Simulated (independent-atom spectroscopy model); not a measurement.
Model calculation of the angle-resolved photoelectron peak ratio of a uniform film on a substrate, with effective attenuation lengths from TPP-2M inelastic mean free paths (nominal band gaps) corrected for elastic scattering by the single-scattering albedo, Dirac-Hartree-Slater cross sections, magic-angle geometry in the dipole approximation. Angles are from the surface normal. Film Ag (10.28 g/cm³) on Si (2.33 g/cm³), photon energy 1253.6 eV, peaks Ag 3d5/2 (film) and Si 2s (substrate).

Attenuation lengths: 1.04 nm for the film peak in the film, 1.25 nm for the substrate peak in the film and 2.33 nm in the substrate.

Q: The model is R = R∞·[1 − exp(−d/(L_f cos θ))]/exp(−d/(L_s cos θ)), with L_f and L_s the lengths of the film and substrate peaks in the film, and R∞ = 6.282 the ratio of the two bulk signals. How thick is the film?

```
emission angle (°)  film/substrate ratio
                 0                  6.92
                10                  7.07
                20                  7.53
                30                  8.42
                40                  10.0
                45                  11.3
                50                  13.0
                55                  15.6
```

A: d = 0.85 nm. At normal emission 1 − exp(−d/L_f) = 0.558 and exp(−d/L_s) = 0.506, which gives R ≈ 6.92.
